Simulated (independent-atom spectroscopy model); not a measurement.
Model calculation of the specular X-ray reflectivity by Parratt recursion with Névot-Croce roughness and Henke factors; no beam divergence or background; θ is the grazing angle of incidence, not 2θ. Photon energy 8047.8 eV (λ = 1.5406 Å).

Q: A film of Ag lies on GaN (density 6.15 g/cm³, roughness 0.56 nm). What thickness, density and surface roughness give this curve?

(θ (°), log₁₀ R): (0.080, -0.02), (0.110, -0.02), (0.140, -0.03), (0.170, -0.04), (0.200, -0.05), (0.230, -0.06), (0.260, -0.07), (0.290, -0.08), (0.320, -0.10), (0.350, -0.13), (0.380, -0.18), (0.410, -0.32), (0.440, -0.68), (0.470, -0.94), (0.500, -1.25), (0.530, -1.28), (0.560, -1.74), (0.590, -1.70), (0.620, -1.75), (0.650, -2.23), (0.680, -2.19), (0.710, -2.09), (0.740, -2.48), (0.770, -2.80), (0.800, -2.49), (0.830, -2.60), (0.860, -3.19), (0.890, -3.10), (0.920, -2.85), (0.950, -3.10), (0.980, -3.84), (1.010, -3.41), (1.040, -3.22), (1.070, -3.58), (1.100, -4.48), (1.130, -3.74), (1.160, -3.59), (1.190, -4.01), (1.220, -5.17), (1.250, -4.09)

A: The curve was made with thickness 34.8 nm, density 9.44 g/cm³ and roughness 0.99 nm. In a fit the fringe spacing fixes the thickness, the fringe contrast, and the critical angle where the film's is the higher one, the density, and the decay at high angle the roughness. Three successive clear minima on this grid, from 0.98° to 1.22°, give λ/(2Δsin θ) ≈ 37 nm without a refraction correction.
